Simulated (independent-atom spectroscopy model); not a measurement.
**X-ray reflectivity of MoS₂ / Si**

Calculated: specular X-ray reflectivity by Parratt recursion with Névot-Croce roughness and Henke factors; no beam divergence or background; θ is the grazing angle of incidence, not 2θ. Photon energy 8047.8 eV; layers from the top.

```tsv
layer	density (g/cm³)	thickness (nm)	roughness of its top (nm)
MoS₂	4.36	20.6	0.76
Si	2.33	substrate	0.95
```

(θ (°), log₁₀ R): (0.100, -0.02), (0.150, -0.03), (0.200, -0.04), (0.250, -0.09), (0.300, -0.31), (0.350, -1.36), (0.400, -1.41), (0.450, -1.55), (0.500, -2.31), (0.550, -2.41), (0.600, -2.24), (0.650, -2.56), (0.700, -3.22), (0.750, -3.04), (0.800, -2.94), (0.850, -3.25), (0.900, -3.82), (0.950, -3.67), (1.000, -3.56), (1.050, -3.82), (1.100, -4.32), (1.150, -4.27), (1.200, -4.15), (1.250, -4.35), (1.300, -4.79), (1.350, -4.86), (1.400, -4.74), (1.450, -4.88), (1.500, -5.25), (1.550, -5.42), (1.600, -5.33), (1.650, -5.43), (1.700, -5.74), (1.750, -5.97), (1.800, -5.94), (1.850, -6.00), (1.900, -6.25), (1.950, -6.51), (2.000, -6.55), (2.050, -6.60), (2.100, -6.81), (2.150, -7.06), (2.200, -7.17), (2.250, -7.23), (2.300, -7.40), (2.350, -7.64), (2.400, -7.80), (2.450, -7.89), (2.500, -8.04), (2.550, -8.26)

The reflectivity stays below one half from 0.3° on. Away from its ends the grid shows 7 minima deeper than 0.02 in log₁₀ R, and log₁₀ R is -8.3 at 2.55°.
